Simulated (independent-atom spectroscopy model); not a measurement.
Simulated: angle-resolved photoelectron peak ratio of a uniform film on a substrate, with effective attenuation lengths from TPP-2M inelastic mean free paths (nominal band gaps) corrected for elastic scattering by the single-scattering albedo, Dirac-Hartree-Slater cross sections, magic-angle geometry in the dipole approximation. Angles are from the surface normal. Film Rh (12.04 g/cm³) on InP (4.81 g/cm³), photon energy 1486.7 eV, peaks Rh 3d5/2 (film) and In 3d5/2 (substrate).

Attenuation lengths: 1.22 nm for the film peak in the film, 1.10 nm for the substrate peak in the film and 1.98 nm in the substrate.

**Question.** The model is R = R∞·[1 − exp(−d/(L_f cos θ))]/exp(−d/(L_s cos θ)), with L_f and L_s the lengths of the film and substrate peaks in the film, and R∞ = 1.375 the ratio of the two bulk signals. How thick is the film?

| emission angle (°) | film/substrate ratio |
| --- | --- |
| 0 | 0.439 |
| 10 | 0.447 |
| 20 | 0.472 |
| 30 | 0.520 |
| 40 | 0.603 |
| 45 | 0.666 |
| 50 | 0.751 |
| 55 | 0.869 |

**Answer.** d = 0.33 nm. At normal emission 1 − exp(−d/L_f) = 0.237 and exp(−d/L_s) = 0.741, which gives R ≈ 0.439.
